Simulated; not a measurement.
Data:

GaSb:
```xyz
2
Lattice="2.0138 1.1627 3.3625 -2.0138 1.1627 3.3625 0.0000 -2.3254 3.3625" Properties=species:S:1:pos:R:3 pbc="T T T"
Ga     0.0000     0.0000     0.0000
Sb     0.0000     0.0000     5.0438
```

This is the r²SCAN-relaxed structure.

All from plane-wave PAW r²SCAN, unless another level is named. Give the electronic character.

metallic (no gap).

Give the formation energy from the elements (no fitted shifts).

6.0 kJ/mol of atoms.

What about the density of states at the Fermi level?

0.48 states/eV per atom (mean over ±0.08 eV).

Space group R-3m (nearly rock salt). A made-up cell: these elements were put on the sites of a structure type; neither database checked (COD, Materials Project) lists it. It is not the phase usual at ambient conditions (space group No. 216). The cell lies within 0.15 Å of space group Fm-3m (rock salt), so the lower symmetry may be a remainder of the relaxation. The cell was relaxed with r²SCAN under the symmetry of its start; its stability against distortions is not shown here. The references are the lowest solids computed at this level, not always the standard phases. Spin–orbit coupling is left out wherever it is not named.

Potentials: the later of the program's two PAW sets.
